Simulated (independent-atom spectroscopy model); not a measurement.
**NaPrHf₂O₆: electron backscattering and penetration**

Material: NaPrHf₂O₆, density 7.415 g/cm³ (from a DFT-relaxed cell). Monte Carlo simulation with 6000 electron tracks, free-atom Dirac elastic cross sections and the Joy-Luo stopping power; no straggling, secondaries or channelling.

Input settings:

```yaml
task: "sem"
elements: ["Na", "Pr", "Hf", "O"]
counts: [1, 1, 2, 6]
density: 7.415   # g/cm^3
beam_energy: [15, 20, 50]   # keV
tilt: 60   # deg
```

Beam tilt 60° from the normal.

```csv
beam (keV),backscatter coefficient,mean exit energy / beam energy,depth holding 99 % of tracks (nm),median deposition depth (nm),radius holding 90 % of exits (nm)
15,0.56,0.79,740,190,420
20,0.59,0.81,1100,290,670
50,0.59,0.83,5100,1400,2800
```

Run: 1.4 s of CPU time on 1 thread of Intel(R) Xeon(R) Processor @ 2.60GHz (shared host), peak memory 0.87 GiB.
